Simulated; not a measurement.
Input and command of a calculation (plane waves; scalar-relativistic PAW potentials unless the input names others):

```yaml
crystal:
  lattice:
    - [0.0, 5.2618024366, 0.0]
    - [5.2618024366, 0.0, 0.0]
    - [0.0, 0.0, -5.2698062325]
  atoms:
    - { symbol: As, position: [0.0, 0.0, 0.5] }
    - { symbol: As, position: [0.0, 0.0, 0.0] }
    - { symbol: As, position: [0.5, 0.0, 0.5] }
    - { symbol: As, position: [0.5, 0.0, 0.0] }
    - { symbol: P, position: [0.0, 0.5, 0.5] }
    - { symbol: P, position: [0.0, 0.5, 0.0] }
    - { symbol: As, position: [0.5, 0.5, 0.5] }
    - { symbol: As, position: [0.5, 0.5, 0.0] }
basis:
  ecutwfc: 30
kpoints:
  mp_grid: { grid: [8, 8, 8] }
hamiltonian:
  xc: pbe
  dispersion: d3bj
scf:
  occupations: { method: gaussian, width: 0.1 }
  max_iter: 60
output:
  forces: true
  eigenvalues: true
  stress: true
```

```bash
dft run input.yaml --threads 1 --pin off --max-ram 2560MiB --backend cpu --events-out ev --progress --plain --runs-dir out
```

Q: What will the program do with this input?

A: The program refuses it, because of a cutoff far too low (basis.ecutwfc: 420 → 30). With the sound run's settings it is accepted.

Abridged log:
```
Error: inconsistent input (basis.ecutwfc, kpoints): the smallest per-k basis holds n_pw = 48 plane waves (k-point 59, counted from 0 among those solved) but the deck needs at least 51 band(s) per channel, and no run solves more bands than the smallest per-k basis has plane waves; raise basis.ecutwfc until the smallest per-k basis, which caps the automatic band count, holds at least 51 plane waves
```